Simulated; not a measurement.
**Fields on a plane of TaS2 (CdI2 type)**

```yaml
crystal:
  lattice:
    - [3.36644, 0.00000, 0.00000]
    - [-1.68322, 2.91543, 0.00000]
    - [0.00000, 0.00000, 5.95434]
  atoms:
    - { symbol: Ta, position: [0.00000, 0.00000, 0.00000] }
    - { symbol: S, position: [0.33333, 0.66667, 0.25511] }
    - { symbol: S, position: [0.66667, 0.33333, 0.74489] }
```

The slice is a (0001) plane (indices of the conventional cell) through the point (0.333, 0.667, 0.255) (fractional), spanned by u = [110] and v = [1 -1 0] in vectors of this cell: u (3.37 Å) and v (5.83 Å, at 90° to u). It covers one period; positions are fractions (u, v).

Atoms on it: S at (0.00, 0.00); S at (0.50, 0.50).

Level of theory: r2SCAN+rVV10 (plane waves to 500 eV, PAW, scalar-relativistic). k mesh 16×16×8. Near the nuclei the fields are pseudised (PAW); where an atom keeps semicore shells as valence, they peak there. Spin-orbit coupling is left out, though Ta is heavy. TaS2 is run without spin polarisation. TaS2 was relaxed with its symmetry unable to fall.

```
|xxxxxx4788874xxxxx|
|xxxxx057999750xxxx|
|xxxxx268999862xxxx|
|xxxx15799999751xxx|
|xxx2578999998752xx|
|234578999999987543|
|556788999999988765|
|667788888888888776|
|666778777777787766|
|666776643334667766|
|6666642xxxxx246666|
|666641xxxxxxx14666|
|66652xxxxxxxxx2566|
|77640xxxxxxxxx0467|
|7763xxxxxxxxxxx367|
|8863xxxxxxxxxxx368|
|8874xxxxxxxxxxx478|
|99750xxxxxxxxx0579|
|99862xxxxxxxxx2689|
|999751xxxxxxx15799|
|9998752xxxxx257899|
|999987543234578999|
|999988765556788999|
|888888776667788888|
|777787766666778777|
|334667766666776643|
|xxx2466666666642xx|
|xxxx14666666641xxx|
|xxxxx256666652xxxx|
|xxxxx046777640xxxx|
|xxxxxx3677763xxxxx|
|xxxxxx3688863xxxxx|
```
Scale: ten equal steps from 1.00 (start of '0') to 9.15 (end of '9'), in the order '0123456789'. Values: electrostatic potential energy of an electron, from the cell's mean, in eV. The map has 18 points along u (one character each, u = 0 at the left) and 32 along v (v = 0 in the bottom row). Points within 1 Å of a nucleus are blanked (x), as the pseudised field means little there. Values under 1 eV are set to 1. The zero, the cell's mean, hangs on the PAW cores.

```
|778899999999887766666677889999999988|
|999999999988777766666677778899999999|
|999999999988776666666666778899999999|
|999999998877776666556666777788999999|
|999988888877666655555566667788888899|
|888888887777666655555566667777888888|
|887777777766666666666666666677777777|
|777777776666666666666666666666777777|
|777777777777777777777777777777777777|
|666677777777778888888888777777777766|
|666677777788888899999988888877777766|
|667777778888999999999999998888777777|
|667777888899999999999999999988887777|
|777777888899999999999999999988887777|
|667777889999999988778899999999887777|
|667777889999999977007799999999887777|
|666677889999999988778899999999887766|
|666677778899999999999999999988777766|
|666666778899999999999999999988776666|
|556666777788999999999999998877776666|
|555566667788888899999988888877666655|
|555566667777888888888888887777666655|
|666666666677777777887777777766666666|
|666666666666777777777777776666666666|
|777777777777777777777777777777777777|
|888888777777777766666677777777778888|
|999988888877777766666677777788888899|
|999999998888777777667777778888999999|
|999999999988887777667777888899999999|
|999999999988887777777777888899999999|
|778899999999887777667777889999999988|
|007799999999887777667777889999999977|
```
Scale: ten equal steps from -3.00 (start of '0') to 0.07 (end of '9'), in the order '0123456789'. Values: log₁₀ of the valence density in e/Å³. The map has 18 points along u (two characters each, u = 0 at the left) and 32 along v (v = 0 in the bottom row). The scale is logarithmic, as a density can span decades between atoms and voids; values under 0.001 e/Å³ are set to 0.001.
